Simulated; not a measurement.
An ordered 4-atom cell of LuGaN2 on the rocksalt lattice (R-3m), relaxed with r2SCAN, was run under altered settings. All numbers are computed, without spin polarisation but where a row says otherwise.

```
Ga Lu N
1.0
     1.60905    0.92899    5.06700
    -1.60905    0.92899    5.06700
     0.00000   -1.85797    5.06700
Ga Lu N
1 1 2
Direct
  0.00000 0.00000 0.00000
  0.50000 0.50000 0.50000
  0.25638 0.25638 0.25638
  0.74362 0.74362 0.74362
```

The base run's other keys:
```yaml
kpoints:
  mp_grid: { grid: [6, 6, 6] }
hamiltonian:
  xc: pbe
scf:
  occupations: { method: fixed }
  n_extra_bands: 5
```

It takes 7 iterations with 899 plane waves at 420 eV and 32 k points, and leaves a mean stress of +5.14 GPa. The gap over this mesh is 1.475 eV. It ran on 4 threads of Arm Neoverse N1, on a shared host.

Outcomes, with energy and stress as changes against the base:
```
                                               setting            outcome  ΔF (meV/atom)  Δ mean stress (GPa)  gap on the mesh (eV)  iterations  wall time
                                    scf.mixing.ndim: 1          converged            0.0                 0.00                 1.475          16      2.6 s
                      scf.mixing.preconditioner: resta          converged            0.0                 0.00                 1.475           7      1.8 s
                 scf.convergence.dr2_threshold: 0.0001  converged, warned            0.0                  0.0                 1.475           6      1.9 s
                                    basis.ecutwfc: 300  converged, warned           +186                -0.85                 1.460           8      1.3 s
                                  scf.n_extra_bands: 0          converged            0.0                 0.00                 1.475           7      1.7 s
                                    basis.ecutwfc: 500          converged           -3.2                -0.05                 1.476           7        2 s
hamiltonian.pseudopotentials: nc (cutoff then 1361 eV)          converged              –                -0.06                 1.452           8      5.8 s
                       scf.mixing.preconditioner: none          converged            0.0                 0.00                 1.475           7      1.8 s
                                   hamiltonian.xc: lda          converged              –               -12.78                 1.343           7      1.8 s
                          scf.occupations: tetrahedron  converged, warned            0.0                    –                 1.475           7      1.8 s
                      scf.occupations: fermi_dirac 0.2          converged           -0.2                 0.00                 1.476           6      1.7 s
                                  scf.mixing.beta: 1.0          converged            0.0                 0.00                 1.475           7      1.8 s
                     scf.mixing.preconditioner: kerker          converged            0.0                 0.00                 1.475           8      1.9 s
                         scf.occupations: gaussian 1.5          converged            -26                +0.51                     –           6      1.7 s
                                scf.mixing.beta: 0.005          converged            0.0                 0.00                 1.475          12      2.2 s
```
A dash marks a value that wasn't obtained or can't be compared. Stress is positive in compression. The base took 1.8 s.

- scf.convergence.dr2_threshold: 0.0001. It converges in 6 iterations against the base's 7. Even so loose a threshold leaves the results unchanged here, which can't be counted on. Warned: force scf threshold loose, stress scf threshold loose.
- basis.ecutwfc: 300. 537 plane waves in place of 899. The free energy moves by +186 meV an atom, the mean stress by -0.85 GPa and the gap on the mesh by -0.016 eV (to 1.460). The basis is too small: these are errors of the cutoff. Warned: cutoff below recommended.
- hamiltonian.pseudopotentials: nc. Another set of potentials replaces the default one; the cutoff becomes 1361 eV and the cell holds 48 electrons (base 48). The mean stress moves by -0.06 GPa and the gap on the mesh by -0.023 eV (to 1.452). Totals and absolute levels hang on the potentials; gap and stress can be compared.
- hamiltonian.xc: lda. The mean stress moves by -12.78 GPa and the gap on the mesh by -0.132 eV (to 1.343). It's another functional on the same cell, so totals aren't comparable.
- scf.occupations: tetrahedron. Warned: band table not solved further, tetrahedron derivatives may miss energy slope.
- scf.occupations: gaussian 1.5. The term −TS is -119 meV an atom. A width of 1.5 eV moves electrons across a gap of 1.48 eV: this is no longer the ground state.

Within 1 meV an atom, 0.1 GPa and 0.005 eV of the base stay: scf.mixing.ndim: 1; scf.mixing.preconditioner: resta; scf.convergence.dr2_threshold: 0.0001; scf.n_extra_bands: 0; scf.mixing.preconditioner: none; scf.occupations: tetrahedron; scf.occupations: fermi_dirac 0.2; scf.mixing.beta: 1.0; scf.mixing.preconditioner: kerker; scf.mixing.beta: 0.005.

The runs are scalar-relativistic, without spin-orbit coupling.
